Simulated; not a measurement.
# Computed properties of C

C:
```xyz
6
Lattice="4.4356 0.0000 0.0000 -2.2178 3.8413 0.0000 0.0000 0.0000 2.5195" Properties=species:S:1:pos:R:3 pbc="T T T"
C      0.0000     3.4416     0.6299
C     -0.7627     2.1205     0.6299
C      0.7627     2.1205     0.6299
C      2.2178     0.3997     1.8896
C      2.9805     1.7208     1.8896
C      1.4550     1.7208     1.8896
```

Space group P6_3/mmc (No. 194); conventional cell a = b = 4.4356 Å, c = 2.5195 Å, α = β = 90.00°, γ = 120.00°.

Method: plane-wave PAW PBEsol. Structure relaxed to zero pressure with the same functional. Other levels are named where they apply.

**Cell and energy**

- Volume per atom = 7.15 Å³
- Density = 2.79 g/cm³

**Electronic structure**

Band gap: 2.24 eV (direct)
Valence-band maximum: at Γ
Conduction-band minimum: at Γ
Electron effective mass: 0.14, 0.14, 1.2 mₑ (principal values)
Hole effective mass, band 1 of 2 at the edge: 0.51 along x, 0.90 along z (mₑ)
Hole effective mass, band 2 of 2 at the edge: 0.12 along x, 0.90 along z (mₑ)
HSE06 gap on the PBEsol cell: 3.28 eV

**Mechanics**

Bulk modulus (Birch–Murnaghan fit): 326 GPa
Pressure derivative B′: 3.6
Elastic constants (relaxed ions, GPa): C11 = 590, C12 = 209, C13 = 94.9, C33 = 1050, C44 = 363
Mechanical stability: stable (all eigenvalues of C positive)
Hill bulk and shear moduli: 331 and 288 GPa
Young's modulus: 670 GPa
Poisson's ratio: 0.16
Debye temperature from the elastic constants: 1730 K

**Dielectric response**

- Electronic dielectric constant ε∞ (DFPT) = 6.08 (xx = yy), 4.56 (zz)

**Phonons**

Highest zone-centre frequency: 1455 cm⁻¹
Zone-centre stability: no imaginary mode at Γ
Dynamical stability on the path: stable (no imaginary branch)
Zero-point energy: 172.5 meV/atom
Vibrational entropy at 300 K: 3.6 J/(K·mol of atoms)

The start of the workflow was typed in or built on a structure type. Its sites differ from those of the usual phase in this space group: another stacking or structure type. Symmetry was held in the PBEsol relaxation.

Potentials: the earlier of the program's two PAW sets. The files were generated under PBE; for other functionals the program regenerates the frozen cores, and for LDA and PBEsol the local potential too.
